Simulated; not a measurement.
Data:

B2O3:
```cif
data_B6O9
_chemical_formula_sum 'B6 O9'
_space_group_name_H-M_alt 'P3121'
_space_group_IT_number 152
_space_group_name_Hall 'P 31 2"'
_cell_length_a 4.34890
_cell_length_b 4.34890
_cell_length_c 8.37062
_cell_angle_alpha 90.000
_cell_angle_beta 90.000
_cell_angle_gamma 120.000
loop_
_atom_site_label
_atom_site_type_symbol
_atom_site_symmetry_multiplicity
_atom_site_Wyckoff_symbol
_atom_site_fract_x
_atom_site_fract_y
_atom_site_fract_z
_atom_site_occupancy
B1 B 6 c 0.39844 0.16613 0.10812 1
O1 O 6 c 0.14697 0.54914 0.46027 1
O2 O 3 a 0.15916 0.15916 0.00000 1
```

This is the PBEsol-relaxed structure.

**Question.** All from PBEsol (plane waves, PAW), unless another level is named. Predict the Born charges (a third of the trace).

**Answer.** B +2.48, O -1.66 to -1.64 e.

**Question.** And the electronic dielectric constant ε∞ (DFPT)?

**Answer.** 2.90 (xx = yy), 2.85 (zz).

**Question.** What about the largest static χ(2) component?

**Answer.** 4.1 pm/V.

**Question.** Predict the static dielectric constant ε0 (ions relaxed, cell fixed).

**Answer.** 5.58 (xx = yy), 5.31 (zz).

Space group P3_121. The workflow started from a Materials Project entry (that database holds measured and hypothetical structures alike); the Crystallography Open Database files this formula in space group No. 152, but the cells were not matched. Its standing as an ambient phase is unchecked. The cell was relaxed with PBEsol under the symmetry of its start; its stability against distortions is not shown here.

Potentials: the later of the program's two PAW sets.
